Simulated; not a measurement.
MgO (CsCl type, Pm-3m) at seven volumes, the unnamed program at the r²SCAN level (PAW), scaled uniformly. One row is withheld.

| V (Å³/atom) | P (GPa) | gap on the k-mesh (eV) |
|---|---|---|
| 8.215 | 18.08 | 4.48 |
| 8.486 | ? | ? |
| 8.757 | 5.13 | 3.79 |
| 9.027 | 0.00 | 3.49 |
| 9.298 | -4.40 | 3.21 |
| 9.569 | -8.18 | 2.95 |
| 9.840 | -11.43 | 2.70 |

Task: Fit the shown pressures and predict the withheld one.

Result: P = (3/2)B₀(x^(7/2) − x^(5/2))[1 + (3/4)(B′ − 4)(x − 1)] with x = (V₀/V)^(2/3). Least squares on the six rows gives V₀ = 9.027 Å³/atom, B₀ = 158 GPa, B′ = 4.08. At V = 8.486, x = 1.0421 and P = 11.08 GPa. The run itself gave 11.10 GPa.

Task: Do the same for the gap.

Result: A parabola in y = ln(V/V₀) gives E_g = 3.49 + (-9.8)y + (8)y² eV; at y = -0.0618 that is 4.12 eV. The run gave 4.12 eV.

This is a known high-pressure phase of the composition, computed here without thermal motion and at pressures far below those at which it is stable. Symmetry was held in the r²SCAN relaxation. At this level the phase is mechanically unstable.

Potentials: the later of the program's two PAW sets.
